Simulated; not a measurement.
How much do the gradients of SnO2 with Mn replacing Sn depend on the method?

Cell: a supercell of SnO2 (rutile type, P4_2/mnm) built from a measured structure from the Crystallography Open Database (COD), with the ions relaxed around the defect (PBE).

Space group Fmmm (No. 69); a = 6.3730, b = 13.4011, c = 13.4011 Å.

```
site  Wyckoff  site symmetry       x       y       z
  Mn       4b            mmm  0.5000  0.5000  0.5000
 Sn2       4a            mmm  0.0000  0.5000  0.5000
 Sn3       8c          2/m..  0.5000  0.2500  0.2500
 Sn5       8d          .2/m.  0.2500  0.5000  0.2500
 Sn7       8e          ..2/m  0.2500  0.7500  0.5000
  O9       8i            mm2  0.5000  0.5000  0.3469
 O10       8i            mm2  0.0000  0.5000  0.3481
 O11      16m            m..  0.5000  0.2538  0.0977
 O13      16k            .2.  0.2500  0.3466  0.2500
 O15      16o            ..m  0.2598  0.5957  0.5000
```

One atom of each set is listed; the run and its k-mesh use a cell of 24 atoms with edges of 7.42, 7.42, 7.42 Å.

First run. Computed with an electronic-structure code: DFT, PBE, plane waves and PAW, scalar-relativistic, collinear spin, 420 eV cutoff, Γ-centred 4×4×4 k-points, Fermi–Dirac smearing 0.01 eV, cell charge -1. Start moments as typed (μB): 4 on each Mn, none on the rest.

```tsv
site	V_zz (10²¹ V/m²)	η	m (μB)
Mn	-4.86	0.68	3.21
Sn2	7.19	0.03	0.01
Sn3	6.19	0.57	0.00
Sn5	-8.07	0.48	0.01
Sn7	6.29	0.02	0.00
O9	-10.15	0.19	0.03
O10	-10.04	0.18	0.01
O11	-10.63	0.15	0.01
O13	-10.37	0.05	0.00
O15	-10.38	0.22	0.01
```

Second run. The same atoms and settings, except that the functional is r2SCAN and the cutoff is 500 eV.

(1) Given the first result, estimate the second.

## Answers

(1) 

| site | V_zz | η | change of V_zz | m (μB) |
| --- | --- | --- | --- | --- |
| Mn | -13.42 | 0.31 | -8.56 | 3.36 |
| Sn2 | 8.54 | 0.11 | +1.35 | 0.01 |
| Sn3 | 5.97 | 0.69 | -0.22 | 0.00 |
| Sn5 | -8.92 | 0.37 | -0.85 | 0.01 |
| Sn7 | 6.25 | 0.03 | -0.04 | 0.00 |
| O9 | -9.31 | 0.46 | +0.84 | 0.05 |
| O10 | -9.57 | 0.16 | +0.47 | 0.01 |
| O11 | -10.38 | 0.13 | +0.25 | 0.00 |
| O13 | -10.05 | 0.01 | +0.32 | 0.00 |
| O15 | -10.53 | 0.19 | -0.15 | -0.01 |

The largest change of V_zz is on Mn, from -4.86 to -13.42. In per cent, |V_zz| changes by +176 on Mn, -4 to +19 on Sn, -8 to +1 on O (all sites that start above 2). Where |V_zz| stays above 0.1, η moves most on Mn, from 0.68 to 0.31. The absolute magnetisation of the cell goes from 4.1 to 4.3 μB. Isomer shifts (Sn against SnO₂, from the density at the nucleus and a line fitted to measured compounds for each functional; the lines scatter by about 0.1 mm/s, so smaller changes between functionals mean little): Sn2 0.15 → 0.13 mm/s; Sn3 0.03 → 0.02 mm/s; Sn5 0.10 → 0.10 mm/s; Sn7 0.10 → 0.08 mm/s. The first run finds no gap above 0.1 eV, the second does.

The defect repeats with the cell of 24 atoms, so it feels its images: sites between two images don't show the values beside a lone defect, and zeros or small values of η there can come from the images' arrangement. O and Sn carry a gradient in the pure host already, so the values there aren't the defect's effect alone. A uniform background compensates the cell's charge. Without spin–orbit coupling (the program notes it for Sn) the gradients can shift by some per cent, and by up to a factor of two, as the program warns.
For the first run: The centre was started off its lattice site, so that it could distort. The defect cell has no gap above 0.1 eV on its mesh, so the values can hang on the smearing and the k-mesh. The cell keeps the host's lattice, where the PBE pressure is 7 GPa (in a charged cell this depends on the convention for the mean potential).
For the second run: The program didn't check the stability of this electronic state in full, so a lower one may lie near. With these PAW files V_zz is typically within 2 to 3 % of all-electron values, but misses above 10 % occur on Sn.

Cost: of two timed runs behind this (inputs of 24 atoms), the shorter took 1.7 min of wall time and the longer 2.4 min, on 4 threads of Intel Xeon Platinum 8581C (Emerald Rapids). Launch command: `dft run input.yaml --threads 4 --pin off --max-ram 10240MiB --backend cpu --events-out ev --progress --plain --runs-dir out`. The machines were shared with other jobs. The program was a development build.
